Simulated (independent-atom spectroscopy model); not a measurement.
Y₄Zr₃O₁₂: microprobe k-ratios

Material: Y₄Zr₃O₁₂, density 5.417 g/cm³ (from a DFT-relaxed cell). k-ratios are calculated against notional pure-element standards by Monte Carlo with 8000 tracks; absorption is included, secondary fluorescence is not, and H to Be give no line. Absorption of lines under 1 keV comes from tables that are poor there, so their k-ratios are uncertain by tens of per cent; lines near an edge of the matrix are ill-defined too.

Beam 25 keV at normal incidence, take-off angle 40°.

```tsv
line	mass share (%)	k-ratio	k / mass fraction	escaping fraction	mean depth (nm)
Y Lα	43.3	0.400	0.92	0.62	770
Zr Lα	33.3	0.319	0.96	0.66	760
O Kα	23.4	0.0371	0.16	0.05	820
```

Run: 5.5 s of CPU time on 1 thread of Intel(R) Xeon(R) Processor @ 2.60GHz (shared host), peak memory 0.87 GiB. The time includes the standards where they had not yet been cached.
